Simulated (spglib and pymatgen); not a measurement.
Total pair distribution g(r) of the ideal crystal, all pairs weighted alike, broadened by a Gaussian of σ = 0.08 Å:

```
r (Å) | g(r)
      2.8 |  0.00
      2.9 |  0.09
      3.0 | ######## 1.70
      3.1 | ############################## 6.70
      3.2 | ######################### 5.54
      3.3 | #### 0.96
      3.4 |  0.04
      3.5 |  0.00
      3.6 |  0.00
      3.7 |  0.00
      3.8 |  0.00
      3.9 |  0.00
      4.0 |  0.00
      4.1 |  0.00
      4.2 |  0.08
      4.3 | ####### 1.61
      4.4 | ############################## 6.59
      4.5 | ######################### 5.67
      4.6 | ##### 1.02
      4.7 |  0.04
      4.8 |  0.00
      4.9 |  0.00
      5.0 |  0.00
      5.1 |  0.00
      5.2 |  0.04
      5.3 | ### 0.73
      5.4 | ############# 2.94
      5.5 | ########### 2.50
      5.6 | ## 0.45
      5.7 |  0.02
      5.8 |  0.00
      5.9 |  0.00
      6.0 |  0.00
```

Task: To which candidate does the pair distribution belong?
A. NaCl, Fm-3m (No. 225), a = b = c = 5.5881 Å, α = β = γ = 90.00°
B. KCl, Fm-3m (No. 225), a = b = c = 6.2837 Å, α = β = γ = 90.00°
C. K2Se, Fm-3m (No. 225), a = b = c = 7.6719 Å, α = β = γ = 90.00°
D. KI, Fm-3m (No. 225), a = b = c = 7.0849 Å, α = β = γ = 90.00°

Result: B, KCl, Fm-3m (No. 225), a = b = c = 6.2837 Å, α = β = γ = 90.00°

Other candidates: NaCl, DFT-relaxed, Materials Project mp-22862; KI, DFT-relaxed, Materials Project mp-22898; K2Se, DFT-relaxed, Materials Project mp-8426.

Structure: Materials Project mp-23193, relaxed with DFT. Worked out with spglib and pymatgen to 0.01 Å.
